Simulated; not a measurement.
**How the field gradients follow the size of the cell in MoS₂**

Reference cell: an entry of the Crystallography Open Database (COD), ions relaxed with PBE at fixed cell.

Space group P6_3/mmc (No. 194); a = 3.1400, c = 12.5300 Å, γ = 120.00°.

| site | Wyckoff | site symmetry | x | y | z |
| --- | --- | --- | --- | --- | --- |
| Mo | 2c | -6m2 | 0.3333 | 0.6667 | 0.2500 |
| S | 4f | 3m. | 0.3333 | 0.6667 | 0.6245 |

One atom of each set is listed.

Computed with an electronic-structure code: DFT, PBE, plane waves and PAW, scalar-relativistic, collinear spin, 420 eV cutoff, Γ-centred 16×16×4 k-points, Fermi–Dirac smearing 0.02 eV. Start moments as typed (μB): 2 on each Mo, none on the rest.

The cell is scaled uniformly, and the ions relax again at each size.

(1) How do the gradients (10²¹ V/m²) respond?

Without spin–orbit coupling (the program notes it for Mo) the gradients can shift by some per cent, and by up to a factor of two, as the program warns. The start moments die out, and the run ends without spin.

Results:

(1) 

| V/V₀ | Mo V_zz (η) | S V_zz (η) |
| --- | --- | --- |
| 0.94 | -6.26 (0.00) | -4.73 (0.00) |
| 0.96 | -6.57 (0.00) | -4.88 (0.00) |
| 0.98 | -6.87 (0.00) | -5.03 (0.00) |
| 1.00 | -7.15 (0.00) | -5.18 (0.00) |
| 1.02 | -7.42 (0.00) | -5.32 (0.00) |
| 1.04 | -7.67 (0.00) | -5.46 (0.00) |
| 1.06 | -7.90 (0.00) | -5.59 (0.00) |

Logarithmic slopes d ln|V_zz|/d ln V over the series: Mo 1.9, S 1.4. Point charges on a uniformly scaled lattice would give −1; atoms that shift within the cell as it changes, and charge that moves in the bonds, make the difference.

No dispersion correction is included, which matters between the layers of this solid.

Cost: 7 timed runs behind this (inputs of 6 atoms) took 33 to 40 s of wall time each (median 37 s), on one thread of AMD EPYC 9R45 (Zen 5). Launch command: `dft run input.yaml --threads 1 --pin off --max-ram 3072MiB --backend cpu --events-out ev --progress --plain --runs-dir out`. The hosts were shared, and the program was a development build.
